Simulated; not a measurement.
Rb2CuBiCl6 in space group Fm-3m (No. 225; Rb on 8c, Cu on 4b, Bi on 4a, Cl on 24e) at seven volumes, LDA (plane waves, PAW), atoms relaxed at each in a fixed cubic cell. One row is withheld.

```json
[
 {"V (Å³/atom)": "23.582", "P (GPa)": "5.04"},
 {"V (Å³/atom)": "24.360", "P (GPa)": "?"},
 {"V (Å³/atom)": "25.137", "P (GPa)": "1.39"},
 {"V (Å³/atom)": "25.915", "P (GPa)": "0.00"},
 {"V (Å³/atom)": "26.692", "P (GPa)": "-1.17"},
 {"V (Å³/atom)": "27.470", "P (GPa)": "-2.14"},
 {"V (Å³/atom)": "28.247", "P (GPa)": "-2.94"}
]
```

Q: Fit the shown pressures and predict the withheld one.

A: P = (3/2)B₀(x^(7/2) − x^(5/2))[1 + (3/4)(B′ − 4)(x − 1)] with x = (V₀/V)^(2/3). Least squares on the six rows gives V₀ = 25.913 Å³/atom, B₀ = 42.3 GPa, B′ = 4.97. At V = 24.360, x = 1.0421 and P = 3.05 GPa. The run itself gave 3.06 GPa.

The first step of the workflow began from a Materials Project structure, measured or hypothetical; the Crystallography Open Database copy checked does not list it. Whether it is the stable phase at ambient conditions was not checked. The cell was relaxed with LDA under the symmetry of its start; phonons show imaginary modes (47i cm⁻¹ at Γ, threefold), so this cubic structure is held by symmetry and is not a minimum at this level. The run is not spin-polarised. Spin–orbit coupling is left out wherever it is not named.

Potentials: the later of the program's two PAW sets.
